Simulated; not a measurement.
HgS in space group P3_221 (No. 154; Hg on 3a, S on 3b) at seven volumes, plane-wave PAW LDA, shape and atoms relaxed at each. One row is withheld.

```tsv
V (Å³/atom)	P (GPa)	gap on the k-mesh (eV)
19.867	5.10	0.70
20.522	2.98	0.81
21.177	1.27	0.89
21.832	0.00	0.98
22.487	-0.90	1.11
23.142	-1.54	1.23
23.797	?	?
```

Fit the shown pressures and predict the withheld one.

P = (3/2)B₀(x^(7/2) − x^(5/2))[1 + (3/4)(B′ − 4)(x − 1)] with x = (V₀/V)^(2/3). Least squares on the six rows gives V₀ = 21.848 Å³/atom, B₀ = 35.5 GPa, B′ = 9.19. At V = 23.797, x = 0.9446 and P = -2.01 GPa. The run itself gave -1.98 GPa.

Do the same for the gap.

A parabola in y = ln(V/V₀) gives E_g = 1.00 + (3.6)y + (6)y² eV; at y = 0.0855 that is 1.35 eV. The run gave 1.36 eV.

Symmetry was held in the LDA relaxation. A crystal of weakly bound chains computed without a dispersion correction: the cell and the soft elastic constants depend strongly on that. Spin–orbit coupling is left out wherever it is not named.

Potentials: the later of the program's two PAW sets.
